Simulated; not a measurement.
Relaxed SrSnO3 (cubic perovskite):

```yaml
crystal:
  lattice:
    - [4.06001, 0.00000, 0.00000]
    - [0.00000, 4.06001, 0.00000]
    - [0.00000, 0.00000, 4.06001]
  atoms:
    - { symbol: Sr, position: [0.50000, 0.50000, 0.50000] }
    - { symbol: Sn, position: [0.00000, 0.00000, 0.00000] }
    - { symbol: O, position: [0.50000, 0.00000, 0.00000] }
    - { symbol: O, position: [0.00000, 0.50000, 0.00000] }
    - { symbol: O, position: [0.00000, 0.00000, 0.50000] }
```

All values below come from r2SCAN (plane waves to 500 eV, PAW, scalar-relativistic). k mesh 7×7×7 (Γ-centred), Fermi-Dirac smearing 0.05 eV. SrSnO3 was relaxed with its symmetry unable to fall. This is one of several known forms of SrSnO3; the measured ambient cells at hand have space group No. 62.

One atom of the cell was then moved (with its periodic images), all else fixed, and the forces (eV/Å) came out as:

```csv
atom,Fx,Fy,Fz
Sr1,-0.039,0.037,0.037
Sn2,-0.854,-0.014,-0.014
O3,1.222,0.115,0.115
O4,-0.165,-0.165,0.027
O5,-0.165,0.027,-0.165
```

### Question
Which atom was moved, and by which vector (Å)?

### Answer
O3, by (-0.05, -0.05, -0.05), 0.08 Å in all.

(A displaced cell: forces are minus the slopes of the energy, force constants its curvatures, and phonons follow from these.)
